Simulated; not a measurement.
A: AlV2C (MAX-211 type, space group P6_3/mmc), a = 2.9052 Å, b = 2.9052 Å, c = 13.1346 Å, α = 90.00°, β = 90.00°, γ = 120.00°
B: Cd (hcp, Mg type), a = b = 3.016 Å, c = 5.819 Å, α = β = 90.00°, γ = 120.00°
C: Co (hcp, Mg type), a = b = 2.4939 Å, c = 4.0318 Å, α = β = 90.00°, γ = 120.00°

Scan: energy against volume (even scaling of the relaxed cell, symmetry kept). All come from one method, each on a k mesh of its own. AlV2C is run without spin polarisation. AlV2C, usually written V2AlC, is a known MAX phase; its cell was built from the MAX-211 prototype and relaxed. All were relaxed with their symmetry unable to fall. Relaxed Co ends ferromagnetic. The relaxed volume of Cd is well above the measured one; the method has no dispersion term. The magnetic order is the one the run started from; other orders were not tried. (This holds for the magnetic or f-shell members.)

Q: Order them by bulk modulus at fixed cell shape (fitted) (highest first) at the level PBE (plane waves to 420 eV, PAW, scalar-relativistic).

A: C (212 GPa), A (171 GPa), B (44.2 GPa)

(A scan under strain: stresses follow from slopes of the energy per volume, elastic moduli from its curvatures.)
